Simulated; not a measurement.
LiAt (space group P6_3/mmc, from a cell of LiI)

Level of theory: DFT, PBEsol, scalar-relativistic, no spin polarisation; plane waves to 600 eV with PAW datasets, 6×6×4 k-mesh, Gaussian smearing of 0.05 eV; PAW files: the program's generated set soft_2.

```
At Li
1.0
     4.30003    0.00000    0.00000
    -2.15002    3.72394    0.00000
     0.00000    0.00000    7.06019
At Li
2 2
Direct
  0.33333 0.66667 0.25000
  0.66667 0.33333 0.75000
  0.00000 0.00000 0.00000
  0.00000 0.00000 0.50000
```

This is a trial structure made by placing the elements on a prototype's sites, so it needn't be the stable form.

Cell and atoms are those of this level's equilibrium.

The cell has space group P6_3/mmc (read at 0.01 Å). In it the stress is 0.02, 0.02, -0.03, 0.00, 0.00, 0.00 GPa and the largest force component 0.000 eV/Å. Each change below starts from this cell, without further relaxation. Stress is in GPa, positive in compression, in the order xx, yy, zz, yz, xz, xy; energies are counted from the cell above.

Q: One atom was moved along a Cartesian axis, and these forces appeared. Which atom, and about how far?
| atom | Fx (eV/Å) | Fy | Fz |
| --- | --- | --- | --- |
| At1 | 0.075 | 0.006 | 0.000 |
| At2 | -0.243 | 0.034 | 0.000 |
| Li3 | 0.084 | -0.020 | 0.030 |
| Li4 | 0.084 | -0.020 | -0.030 |

A: Atom 2 (At) is moved by 0.20 Å along x; the energy changes by 24.1 meV per cell.

Q: What stress follows from an engineering strain of 3 % in xz, atoms carried along?

A: 0.05, 0.03, 0.00, 0.00, -0.31, 0.00 GPa; the energy changes by 3.3 meV per cell.
The change of the stress over the strain gives a clamped-atom stiffness of about 10.5 GPa for this component.
In a harmonic crystal the energy would rise by V(½Cε² − σ₀ε), with σ₀ the stress of the unstrained cell, = 3.3 meV, which matches.

For elements this heavy, spin–orbit coupling would shift levels and gaps; it isn't included here. The cutoff lies a little under the one recommended for one of the datasets.

Time and hardware: 3 timed runs behind this (PBEsol single point; inputs of 4 atoms) took 3.1 to 9 s of wall time each, on 4 threads (processor not recorded). Launch command: `dft run input.yaml --threads 4 --pin off --max-ram 4096MiB --backend cpu --events-out ev --progress --plain --runs-dir out`. The program was a development build.
